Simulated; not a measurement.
Starting cell, RuP$_{2}$ (space group Pnnm):

```xyz
12
Lattice="10.1537 0.0000 0.0000 5.0768 5.8388 0.0000 0.0000 0.0000 2.8501" Properties=species:S:1:pos:R:3 pbc="T T T"
P     11.8660     5.0906     1.4251
P      6.7891     5.0906     1.4251
P      3.3646     0.7481     1.4251
P      8.4414     0.7481     1.4251
P      4.2507     3.6675     0.0000
P      9.3275     3.6675     0.0000
P     10.9798     2.1713     0.0000
P      5.9030     2.1713     0.0000
Ru     2.5384     2.9194     1.4251
Ru     7.6153     2.9194     1.4251
Ru     0.0000     0.0000     0.0000
Ru     5.0768     0.0000     0.0000
```

The atoms are displaced by Q × the pattern below (from a DFPT mode at S = (0.5, 0.5, 0.0), largest move 1; Q in Å), at fixed cell. It is one choice among 2 degenerate patterns. (q is in reciprocal vectors of the primitive cell; the cell shown is doubled to hold the pattern.)

| atom | x | y | z |
|---|---|---|---|
| P1 | 0.626 | -0.780 | 0.000 |
| P2 | -0.626 | 0.780 | 0.000 |
| P3 | 0.626 | -0.780 | 0.000 |
| P4 | -0.626 | 0.780 | 0.000 |
| P5 | -0.047 | -0.313 | 0.000 |
| P6 | 0.047 | 0.313 | 0.000 |
| P7 | -0.047 | -0.313 | 0.000 |
| P8 | 0.047 | 0.313 | 0.000 |
| Ru9 | -0.100 | 0.210 | 0.000 |
| Ru10 | 0.100 | -0.210 | 0.000 |
| Ru11 | 0.237 | -0.131 | 0.000 |
| Ru12 | -0.237 | 0.131 | 0.000 |

Level of theory: LDA (plane waves to 420 eV, PAW, scalar-relativistic). k mesh 6×6×12 (Γ-centred), Fermi-Dirac smearing 0.05 eV. Compression counts positive. RuP2 is run without spin polarisation. RuP2 was relaxed with its symmetry unable to fall.

```json
[
 {"Q (Å)": "-0.100", "P (GPa)": "___", "−dE/dQ from forces (eV/Å)": "9.969"},
 {"Q (Å)": "-0.083", "P (GPa)": "1.01", "−dE/dQ from forces (eV/Å)": "8.237"},
 {"Q (Å)": "-0.067", "P (GPa)": "___", "−dE/dQ from forces (eV/Å)": "6.543"},
 {"Q (Å)": "-0.050", "P (GPa)": "___", "−dE/dQ from forces (eV/Å)": "4.879"},
 {"Q (Å)": "-0.033", "P (GPa)": "0.16", "−dE/dQ from forces (eV/Å)": "3.239"},
 {"Q (Å)": "-0.017", "P (GPa)": "0.04", "−dE/dQ from forces (eV/Å)": "1.616"},
 {"Q (Å)": "0.000", "P (GPa)": "0.00", "−dE/dQ from forces (eV/Å)": "0.000"},
 {"Q (Å)": "0.017", "P (GPa)": "0.04", "−dE/dQ from forces (eV/Å)": "-1.616"},
 {"Q (Å)": "0.033", "P (GPa)": "0.16", "−dE/dQ from forces (eV/Å)": "-3.239"},
 {"Q (Å)": "0.050", "P (GPa)": "___", "−dE/dQ from forces (eV/Å)": "-4.879"},
 {"Q (Å)": "0.067", "P (GPa)": "___", "−dE/dQ from forces (eV/Å)": "-6.543"},
 {"Q (Å)": "0.083", "P (GPa)": "1.01", "−dE/dQ from forces (eV/Å)": "-8.237"},
 {"Q (Å)": "0.100", "P (GPa)": "___", "−dE/dQ from forces (eV/Å)": "-9.969"}
]
```

Task: What belongs in the gaps?

Result: 
- -0.100, P (GPa): 1.46
- -0.067, P (GPa): 0.65
- -0.050, P (GPa): 0.36
- 0.050, P (GPa): 0.36
- 0.067, P (GPa): 0.65
- 0.100, P (GPa): 1.46

(A displaced cell: forces are minus the slopes of the energy, force constants its curvatures, and phonons follow from these.)
